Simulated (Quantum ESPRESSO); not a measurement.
# Cd2SeS: field gradients at the nuclei

```
Cd2SSe
1.0
    4.29765     0.00000     0.00000
   -2.14882     3.72187     0.00000
    0.00000     0.00000     7.00787
Cd Se S
2 1 1
Direct
  0.00000   0.00000   0.49023
  0.33333   0.66667   0.00964
  0.33333   0.66667   0.62575
  0.00000   0.00000   0.12238
```
The geometry is a computed Materials Project entry, not a measured one. It is Cd2SeS in P3m1; whether this form has been observed was not checked. Stability against distortions was not tested.

Computed: field gradients by PBE PAW (JTH datasets; density from pw.x of a modified build of Quantum ESPRESSO, gradients reconstructed from it by a script), 20 Ha, k-mesh 6×6×3 through Γ.

```json
[
 {"site": "Cd1 (atom 1)", "site symmetry": "3m", "Vzz (10²¹ V/m²)": "-0.33", "η_Q": "0.00", "∣C_Q∣ (MHz)": "–"},
 {"site": "Cd2 (atom 2)", "site symmetry": "3m", "Vzz (10²¹ V/m²)": "0.73", "η_Q": "0.00", "∣C_Q∣ (MHz)": "–"},
 {"site": "Se (atom 3)", "site symmetry": "3m", "Vzz (10²¹ V/m²)": "2.42", "η_Q": "0.00", "∣C_Q∣ (MHz)": "–"},
 {"site": "S (atom 4)", "site symmetry": "3m", "Vzz (10²¹ V/m²)": "-0.91", "η_Q": "0.00", "∣C_Q∣ (MHz)": "1.48 (³³S)"}
]
```

Quadrupole moments taken as inputs (sizes, barn, from the tables of PySCF and pymatgen): ³³S 0.0678.

Convention: |Vzz| is the largest principal value, η_Q = (Vxx − Vyy)/Vzz, |C_Q| = |eQVzz/h|. Cores are frozen. Against all-electron runs on small test molecules, this scheme's |Vzz| missed by −3 % on S. Cd, Se had no test against all-electron runs.
